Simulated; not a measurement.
## TaGe2: computed property card

TaGe₂:
```xyz
3
Lattice="4.6087 0.0000 0.0000 -2.3043 3.9912 0.0000 0.0000 0.0000 2.6917" Properties=species:S:1:pos:R:3 pbc="T T T"
Ta     0.0000     0.0000     0.0000
Ge     0.0000     2.6608     1.3458
Ge     2.3043     1.3304     1.3458
```

Space group P6/mmm (No. 191); conventional cell a = 4.609 Å, b = 4.609 Å, c = 2.692 Å, α = 90.00°, β = 90.00°, γ = 120.00°.

Method: DFT-PBEsol with PAW potentials. Geometry: relaxed at this level of theory. Other levels are named where they apply.

### Cell and energy

```yaml
volume_per_atom: 16.50 Å³
density: 10.94 g/cm³
Formation energy from the elements (no fitted shifts): 159 meV/atom
```

### Electronic structure

```yaml
electronic_character: metallic (no gap)
Density of states at the Fermi level: 0.50 states/eV per atom (mean over ±0.08 eV)
Gap with spin–orbit coupling: none (metallic)
```

### Mechanics

```yaml
Bulk modulus (Birch–Murnaghan fit): 132 GPa
Pressure derivative B′: 5.0
Elastic constants (relaxed ions, GPa): C11 = 235, C12 = 91.3, C13 = 59.8, C33 = 358, C44 = -23.9
mechanical_stability: unstable (C has a negative eigenvalue)
```

### Phonons

```yaml
highest_zone_centre_frequency: 216 cm⁻¹
zone_centre_stability: unstable, softest mode 68i cm⁻¹
```

A made-up cell: these elements were put on the sites of a structure type; neither database checked (COD, Materials Project) lists it. COD files the formula under space group No. 180, so this cell is another polymorph or a model. Its standing as an ambient phase is unchecked. Symmetry was held in the PBEsol relaxation. The run is not spin-polarised. As this level gives no gap, shear constants depend on the k-mesh and smearing (Fermi–Dirac, 0.1 eV here). As this level gives no gap, phonon frequencies hold no LO–TO term and depend on the k-mesh and smearing (Fermi–Dirac, 0.1 eV here). On the denser mesh and wider smearing of the elastic run this cell carries a stress of 0.4 GPa. The references are the lowest solids computed at this level, not always the standard phases. Scalar-relativistic: spin–orbit coupling is off unless named, which matters more the heavier the elements.

Potentials: the earlier of the program's two PAW sets. The files were generated under PBE; for other functionals the program regenerates the frozen cores, and for LDA and PBEsol the local potential too.
